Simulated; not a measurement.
Data sheet: LiNbO3 (DFT)

LiNbO$_{3}$:
```
LiNbO3
1.0
    2.59127     1.49607     4.54937
   -2.59127     1.49607     4.54937
    0.00000    -2.99214     4.54937
Li Nb O
2 2 6
Direct
  0.75000   0.75000   0.75000
  0.25000   0.25000   0.25000
  0.00000   0.00000   0.00000
  0.50000   0.50000   0.50000
  0.62958   0.87042   0.25000
  0.37042   0.12958   0.75000
  0.25000   0.62958   0.87042
  0.75000   0.37042   0.12958
  0.87042   0.25000   0.62958
  0.12958   0.75000   0.37042
```

Space group R-3c (No. 167); conventional cell a = b = 5.1825 Å, c = 13.6481 Å, α = β = 90.00°, γ = 120.00°.

Method: DFT-PBEsol with PAW potentials. Geometry: relaxed at this level of theory. Other levels are named where they apply.

**Cell and energy**

| Item | Value |
|---|---|
| Volume per atom | 10.58 Å³ |
| Density | 4.64 g/cm³ |
| Formation energy from the elements (no fitted shifts) | -2.56 eV/atom |

**Electronic structure**

| Item | Result |
|---|---|
| Band gap | 2.55 eV (indirect) |
| Valence-band maximum | on the Γ–S0 line, 41 % of the way from Γ (k = 0.000, 0.151, -0.151 in fractions of the reciprocal vectors) |
| Conduction-band minimum | at F (3 equivalent valleys) |
| Smallest direct gap on the standard path | 2.65 eV |
| Electron effective mass | 0.32, 0.53, 6.9 mₑ (principal values) |
| Electron effective mass with spin–orbit coupling | 0.32, 0.53, 6.9 mₑ (principal values) |
| Hole effective mass | 1.3, 2.1, 2.1 mₑ (principal values) |
| Hole effective mass with spin–orbit coupling | 1.3, 2.1, 2.1 mₑ (principal values) |
| HSE06 gap on the PBEsol cell | 3.96 eV |
| Gap with spin–orbit coupling | 2.55 eV |

**Mechanics**

| Item | Result |
|---|---|
| Bulk modulus (Birch–Murnaghan fit) | 1510 kbar |
| Pressure derivative B′ | 5.0 |
| Elastic constants (relaxed ions, GPa) | C11 = 281, C12 = 70.8, C13 = 99.6, C14 = -30.7, C33 = 268, C44 = 101 |
| Mechanical stability | stable (all eigenvalues of C positive) |
| Hill bulk and shear moduli | 152 and 95.0 GPa |
| Young's modulus | 236 GPa |
| Poisson's ratio | 0.24 |
| Debye temperature from the elastic constants | 681 K |

**Dielectric response**

| Property | Result |
|---|---|
| Electronic dielectric constant ε∞ (DFPT) | 6.14 (xx = yy), 6.85 (zz) |
| Born charges (a third of the trace) | Li +1.14, Nb +8.62, O -3.25 e |

**Phonons**

| Property | Value |
|---|---|
| Highest zone-centre frequency (without LO–TO term) | 872 cm⁻¹ |
| Zone-centre stability | unstable, softest mode 202i cm⁻¹ |
| Dynamical stability on the path | unstable, down to 202i cm⁻¹ |

The workflow started from a Materials Project entry (that database holds measured and hypothetical structures alike); the Crystallography Open Database files this formula in space group No. 167, but the cells were not matched. It is not the phase usual at ambient conditions (space group No. 161). The cell was relaxed with PBEsol under the symmetry of its start. The run is not spin-polarised. The references are the lowest solids computed at this level, not always the standard phases (solids in place of the gases). Scalar-relativistic: spin–orbit coupling is off unless named, which matters more the heavier the elements.

Potentials: the earlier of the program's two PAW sets. The files were generated under PBE; for other functionals the program regenerates the frozen cores, and for LDA and PBEsol the local potential too.
